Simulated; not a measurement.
The relaxed structure here is a generated cell of Hf: the first start was made by placing the elements on the sites of a structure type, and the end was not matched to a known phase here, so it may be hypothetical. Known forms of Hf include space group No. 194.

The end point of a relaxation of Hf. Space group Fm-3m (No. 225), fcc (Cu type). Calculation: PBEsol (plane waves to 420 eV, PAW, scalar-relativistic).

```cif
data_Hf4
_chemical_formula_sum 'Hf4'
_space_group_name_H-M_alt 'Fm-3m'
_space_group_IT_number 225
_space_group_name_Hall '-F 4 2 3'
_cell_length_a 4.41854
_cell_length_b 4.41854
_cell_length_c 4.41854
_cell_angle_alpha 90.000
_cell_angle_beta 90.000
_cell_angle_gamma 90.000
loop_
_atom_site_label
_atom_site_type_symbol
_atom_site_symmetry_multiplicity
_atom_site_Wyckoff_symbol
_atom_site_fract_x
_atom_site_fract_y
_atom_site_fract_z
_atom_site_occupancy
Hf1 Hf 4 b 0.50000 0.50000 0.50000 1
```
(The calculation used a cell of 1 atom; values per cell refer to that cell.)

- Volume per atom = 21.57 Å³
- Density = 13.74 g/cm³
- Band gap = zero (metallic)
- Density of states at the Fermi level = about 1.4 states/eV/atom (0.05 eV Fermi–Dirac broadening, 18×18×18 k-mesh)
- Shortest distances = Hf–Hf 3.12 Å
- k-mesh = 18×18×18

Band energies at high-symmetry points (eV from the Fermi level; labels of this space group; no spin-orbit coupling), from −5 eV up to 4.0 eV:

| point | energies |
|---|---|
| Γ | 1.38 1.38 1.38 |
| X | -3.43 -2.28 2.73 |
| U | -2.36 -1.50 0.92 |
| K | -2.36 -1.50 0.92 |
| L | -3.76 0.72 1.14 1.14 |
| W | -1.90 -0.41 -0.41 2.55 |

No spin polarisation in the result.

The run could not lose the symmetry of its start; a randomly shaken copy of 2 atoms returns to this structure.
